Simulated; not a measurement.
A starting guess for BAs:

```xyz
2
Lattice="0.0000 2.2329 2.2329 2.2329 0.0000 2.2329 2.2329 2.2329 0.0000" Properties=species:S:1:pos:R:3 pbc="T T T"
B      0.0000     0.0000     0.0000
As     2.2329     2.2329     2.2329
```

What pressure does PBE (plane waves, PAW) find here?

16.2 GPa.

Cell and atoms are relaxed under the start's symmetry. What changes?

The volume grows by 10.4 % and the energy changes by -54 meV/atom; space group Fm-3m. Structure at the end of this first relaxation, on a coarse k-mesh:
```xyz
2
Lattice="0.0000 2.3075 2.3075 2.3075 0.0000 2.3075 2.3075 2.3075 0.0000" Properties=species:S:1:pos:R:3 pbc="T T T"
B      0.0000     0.0000     0.0000
As     2.3075     2.3075     2.3075
```

The start of the workflow was typed in or built on a structure type; neither database checked (COD, Materials Project) lists it. It is not the phase usual at ambient conditions (space group No. 216). The cell was relaxed with PBE under the symmetry of its start; its stability against distortions is not shown here. Its formation energy is positive at this level, so this hypothetical rock-salt phase is unstable against separation into the elements.

Potentials: the later of the program's two PAW sets.
